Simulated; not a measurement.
One crystal and one scan (frozen-phonon scan) at two levels, PBE (plane waves to 420 eV, PAW, scalar-relativistic) and r2SCAN (plane waves to 500 eV, PAW, scalar-relativistic), each from its own relaxed cell and on its own mesh. The cell shown is that of PBE.

Relaxed YN (rock salt):

```yaml
crystal:
  lattice:
    - [0.00000, 4.90583, 4.90583]
    - [2.45292, 0.00000, 2.45292]
    - [2.45292, 2.45292, 0.00000]
  atoms:
    - { symbol: N, position: [0.00000, 0.00000, 0.00000] }
    - { symbol: N, position: [0.50000, 0.00000, 0.00000] }
    - { symbol: Y, position: [0.25000, 0.50000, 0.50000] }
    - { symbol: Y, position: [0.75000, 0.50000, 0.50000] }
```

The atoms are displaced by Q × the pattern below (from a DFPT mode at L = (0.5, 0.0, 0.0), largest move 1; Q in Å), at fixed cell. (q is in reciprocal vectors of the primitive cell; the cell shown is doubled to hold the pattern.)

| atom | x | y | z |
|---|---|---|---|
| Y3 | 0.577 | -0.577 | -0.577 |
| Y4 | -0.577 | 0.577 | 0.577 |

Atoms not listed stay in place.

YN is run without spin polarisation. YN was relaxed with its symmetry unable to fall. Percentages come from the unrounded values. Both scans cover Q from -0.180 to 0.180 Å.

```
quantity                                                                                    PBE  r2SCAN     PBE − r2SCAN
----------------------------------------------------------------------------------------  -----  ------  ---------------
Lattice constant a (Å)                                                                    4.906   4.896  +0.010 (+0.2 %)
Band gap of the relaxed cell, no spin-orbit coupling (eV)                                  0.21    0.58    -0.37 (-64 %)
Energy at Q = 0.180 Å (meV/cell)                                                            935    1006     -71 (-7.1 %)
Harmonic wavenumber from the curvature (finite differences) (cm⁻¹ (negative: imaginary))    301     311     -10 (-3.4 %)
```

PBE gives the higher value for: lattice constant a. PBE gives the lower value for: band gap of the relaxed cell, no spin-orbit coupling; energy at Q = 0.180 Å; harmonic wavenumber from the curvature. Both give the same space group of the distorted cell: R-3m (No. 166), lowered from Fm-3m.

ΔE (meV/cell), each from the undisplaced structure of its own level:

| Q (Å) | PBE | r2SCAN |
|---|---|---|
| -0.180 | 935 | 1006 |
| -0.150 | 654 | 703 |
| -0.120 | 421 | 452 |
| -0.090 | 238 | 255 |
| -0.060 | 106 | 114 |
| -0.030 | 27 | 28 |
| 0.000 | 0 | 0 |
| 0.030 | 27 | 28 |
| 0.060 | 106 | 114 |
| 0.090 | 238 | 255 |
| 0.120 | 421 | 452 |
| 0.150 | 654 | 703 |
| 0.180 | 935 | 1006 |

(A displaced cell: forces are minus the slopes of the energy, force constants its curvatures, and phonons follow from these.)
